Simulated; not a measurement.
According to plane-wave PAW LDA, GaSe in the trigonal phase (R3m; Ga on 3a, Ga on 3a, Se on 3a, Se on 3a) relaxes to a = 3.715 Å, c = 23.451 Å. Ga on 3a has 3 nearest neighbours from 2.44 Å (trigonal pyramidal); Ga on 3a has 3 nearest neighbours from 2.44 Å (trigonal pyramidal); Se on 3a has 3 nearest neighbours from 2.44 Å (trigonal pyramidal); Se on 3a has 3 nearest neighbours from 2.44 Å (trigonal pyramidal). Its formation energy from the elements is -0.55 eV/atom, with no fitted shifts.

The Kohn–Sham gap is 0.78 eV (direct). The valence maximum lies at T and the conduction minimum at T. The screened hybrid HSE06 puts the gap at 1.73 eV. Gap from LDA with spin–orbit coupling: 0.75 eV. The electron mass is 0.083, 0.11, 0.11 mₑ (principal values). The hole mass is 0.070, 1.4, 1.4 mₑ (principal values).

Perturbation theory gives ε∞ = 8.68 (xx = yy), 7.56 (zz). Born charges are Ga +1.75 to +1.77, Se -1.78 to -1.74 e. Bader charges are Ga +0.62, Se -0.62 e.

The first step of the workflow began from a Materials Project structure, measured or hypothetical; the Crystallography Open Database copy checked does not list it. It is not the phase usual at ambient conditions (space group No. 194). Symmetry was held in the LDA relaxation; its stability against distortions is not shown here. A crystal of weakly bound layers computed without a dispersion correction: the cell and the soft elastic constants depend strongly on that. The references are the lowest solids computed at this level, not always the standard phases. Spin–orbit coupling is left out wherever it is not named.

Potentials: the later of the program's two PAW sets.
